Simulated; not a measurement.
**CaMg$_{2}$: how the k-point mesh moves the results**

These are results of DFT PBE, scalar-relativistic, plane waves, PAW, not measurements.

```
CELL_PARAMETERS angstrom
-1.85755 1.85755 6.09660
1.85755 -1.85755 6.09660
1.85755 1.85755 -6.09660
ATOMIC_POSITIONS crystal
Ca 0.50000 0.50000 0.00000
Mg 0.81611 0.81611 0.00000
Mg 0.18389 0.18389 0.00000
```

| Property | Result |
| --- | --- |
| plane-wave cutoff | 420 eV |
| occupation rule | Gaussian smearing, 0.1 eV |
| spin treatment | unpolarised |

The atoms stay fixed while the k-point mesh is varied. ΔE is the energy extrapolated to zero smearing, less that of the reference run (22×22×22). The cell isn't necessarily relaxed at this level. The meshes are Γ-centred. Pressure is positive in compression.

(1) Tried: 1×1×1, 2×2×2, 4×4×4, 6×6×6, 8×8×8, 10×10×10, 12×12×12, 16×16×16, 18×18×18, 20×20×20, 22×22×22. From which k-point mesh on does the energy per atom stay within 100, 10 and 1 meV of the reference?

Results:

(1) 2×2×2 for 100 meV, 6×6×6 for 10 meV, 16×16×16 for 1 meV. The reference itself isn't shown to be converged. At 6×6×6, where the energy is within 10 meV, force components still miss by up to 0.078 eV/Å, where the largest force is 0.054 eV/Å.

```tsv
mesh	ΔE (meV/atom)	P (GPa)	largest change of a force component (eV/Å)	irreducible points
1×1×1	-1569	-3.02	1.487	1
2×2×2	33.9	-0.19	0.003	4
4×4×4	57.6	0.56	0.127	13
6×6×6	-3.84	0.16	0.078	30
8×8×8	7.30	0.28	0.025	59
10×10×10	-0.12	0.24	0.030	102
12×12×12	1.45	0.24	0.016	163
16×16×16	0.09	0.23	0.000	349
18×18×18	0.13	0.24	0.002	480
20×20×20	0.25	0.23	0.004	641
22×22×22	0.00	0.24	0.000	834
```

3 further runs of this set didn't finish or converge.

Timing: 11 timed runs behind this (PBE single point; inputs of 3 atoms) took 0.29 to 21 s of wall time each (median 2.7 s), on 2 threads (processor not recorded). The program was a development build.
